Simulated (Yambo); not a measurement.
Yambo run on Si (space group P6_3/mmc, No. 194). The wavefunctions come from this Quantum ESPRESSO step (PBE, PseudoDojo standard norm-conserving files, scalar-relativistic):

```
&CONTROL
  calculation = 'nscf'
  pseudo_dir = './pseudo'
  outdir = './out'
/
&SYSTEM
  ibrav = 0
  nat = 4
  ntyp = 1
  ecutwfc = 36.0
  ecutrho = 144.0
  occupations = 'fixed'
  force_symmorphic = .true.
  nbnd = 177
/
&ELECTRONS
  conv_thr = 4e-09
  diago_full_acc = .true.
  diago_thr_init = 1e-08
/
ATOMIC_SPECIES
Si 28.0850 Si.upf
CELL_PARAMETERS angstrom
  3.831319805000   0.000000000000   0.000000000000
 -1.915659903000   3.318020281000   0.000000000000
  0.000000000000   0.000000000000   6.332620000000
ATOMIC_POSITIONS crystal
Si   0.333333333000   0.666666667000   0.063010000000
Si   0.666666667000   0.333333333000   0.936990000000
Si   0.666666667000   0.333333333000   0.563010000000
Si   0.333333333000   0.666666667000   0.436990000000
K_POINTS automatic
6 6 2 0 0 0
```

Yambo input:

```
rim_cut
gw0
dyson
el_el_corr
HF_and_locXC
ppa
em1d
RandQpts= 1000000
RandGvec= 1 Ry
EXXRLvcs= 36 Ry
VXCRLvcs= 144 Ry
Chimod= "HARTREE"
% BndsRnXp
 1 | 176 |
%
NGsBlkXp= 10 Ry
% LongDrXp
 1.0 | 1.0 | 1.0 |
%
PPAPntXp= 27.2114 eV
% GbndRnge
 1 | 176 |
%
GTermKind= "BG"
DysSolver= "n"
ExtendOut
% QPkrange
 1 | 1 | 8 | 9 |
 2 | 2 | 8 | 9 |
 7 | 7 | 8 | 9 |
 13 | 13 | 8 | 9 |
 14 | 14 | 8 | 9 |
%
```

k points by index: 1 = Γ, 2 = A, 7 = M, 13 = K, 14 = H.

The o-*.qp file then holds:

```
#    K-point    Band    Eo [eV]    E [eV]    E-Eo [eV]    Vxc [eV]    Vnlxc [eV]    Sc|Eo [eV]    Sc|E [eV]    dSc/dw|Eo [eV]    Re(Z)    Im(Z)
#
    1    8    0.000000    -0.638570    -0.638570    -11.42878    -12.79275    0.534582    0.725399    -8.130280    0.769948    -0.001652
    1    9    1.022259    1.009041    -0.013218    -10.06596    -6.150782    -3.932133    -3.928393    -7.773020    0.777811    -0.001621
    2    8    -0.927692    -1.579428    -0.651735    -11.12900    -12.79255    0.813772    1.011819    -8.267682    0.766966    -0.001696
    2    9    1.799196    1.794465    -0.004731    -10.11234    -5.990710    -4.127704    -4.126365    -7.906138    0.774864    -0.001466
    7    8    -1.440201    -2.114429    -0.674228    -11.04874    -13.04659    1.114617    1.323624    -8.433970    0.763388    -0.001773
    7    9    0.417053    0.346694    -0.070359    -9.055112    -5.402708    -3.742002    -3.722764    -7.453687    0.784976    -0.001634
    13    8    -3.330233    -4.032936    -0.702704    -10.26176    -13.03492    1.848643    2.070452    -8.592442    0.759982    0.004879
    13    9    0.837368    0.723514    -0.113854    -8.521389    -4.840416    -3.825556    -3.794827    -7.352787    0.787268    -0.001643
    14    8    -1.996587    -2.671744    -0.675157    -10.92439    -13.08002    1.268365    1.480480    -8.547616    0.760962    -0.001723
    14    9    1.558292    1.544988    -0.013304    -9.680563    -5.615862    -4.081757    -4.078005    -7.752701    0.778263    -0.001625
```
(The two width columns are left out.) Convergence of these settings isn't established.

Geometry of the Materials Project entry, not relaxed at this level.

This is not the ordinary phase of the substance; no match was found in the copy of COD used, and its stability was not checked.
